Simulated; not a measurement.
CuAt (space group F-43m, from a cell of CuI)

Computed with an electronic-structure code (plane waves, PAW, 600 eV cutoff): PBEsol, scalar-relativistic, no spin polarisation, 10×10×10 k-mesh, Gaussian smearing of 0.05 eV; PAW files: the program's generated set soft_2.

```
Cu At
1.0
     0.00000    3.07910    3.07910
     3.07910    0.00000    3.07910
     3.07910    3.07910    0.00000
Cu At
1 1
Direct
  0.75000 0.75000 0.75000
  0.00000 0.00000 0.00000
```

The structure was built from a prototype; whether the compound forms in it isn't claimed.

The run above is the reference. The same cell was run again with other input settings; several of them aren't fit for production, so the rows show the settings' effect and aren't properties of the material.

| keys changed | outcome | ΔE (meV/atom) | P (GPa) | gap on the mesh (eV) | cell moment (μB) | largest force component (eV/Å) | SCF iterations | rough core-seconds | new warnings |
| --- | --- | --- | --- | --- | --- | --- | --- | --- | --- |
| none (reference) | converged | 0.0 | 0.0 | 0 (bands touch) | – | 0.000 | – | – | – |
| crystal.symmetry: {"detect": false}; basis.ecutwfc: 600 → "450 eV" | converged | 158.2 | 0.0 | 0 (bands touch) | – | 0.000 | 8 | 150 | – |
| scf.occupations.width: 0.05 → null; scf.occupations.method: "gaussian" → "tetrahedron_uncorrected" | converged | 0.0 | 0.0 | 0 (bands touch) | – | 0.000 | 8 | 14 | band table not solved further |
| scf.algorithm: "direct_min" | converged | 0.0 | 0.0 | 0 (bands touch) | – | 0.000 | 7 | 50 | – |

ΔE is the energy with the smearing extrapolated to zero. It is left out where the change alters the Hamiltonian or the spin treatment. The varied runs start from atomic densities (corrected by the program's trained start where that serves), with the default search for lower states unless a row changes it.

(1) What happens with these changes: kpoints.mp_grid.grid: [10, 10, 10] → [8, 8, 8]; hamiltonian.dispersion: "d3bjatm"?

(2) What happens with these changes: scf.mixing.algorithm: "msr1"; scf.mixing.beta: 0.2; scf.mixing.ndim: 2; scf.convergence.dr2_threshold: 1e-11; basis.ecutwfc: 600 → "400 eV"?

Answers:

(1) outcome converged, P (GPa) -1.7, gap on the mesh (eV) 0 (bands touch), largest force component (eV/Å) 0.000, SCF iterations 8, rough core-seconds 8.

(2) outcome converged, ΔE (meV/atom) 688.8, P (GPa) -0.3, gap on the mesh (eV) 0 (bands touch), largest force component (eV/Å) 0.000, SCF iterations 25, rough core-seconds 16.

Changing scf.algorithm only steers the path to self-consistency, so the energy stays within 0.5 meV/atom.

The pair part of a dispersion correction pulls inward (a three-body part mostly pushes out), and in metals and ionic crystals with large ions it often overbinds.

Of the reference: For elements this heavy, spin–orbit coupling would shift levels and gaps; it isn't included here. The cutoff lies a little under the one recommended for one of the datasets. At this volume the filled and empty bands only touch, so this is a zero-gap semimetal rather than a metal, and a semilocal functional can cause such a touching.

Hardware used for the timed runs behind this: 4 threads of Arm Neoverse V1. The hosts were shared with other jobs. The program was a development build.
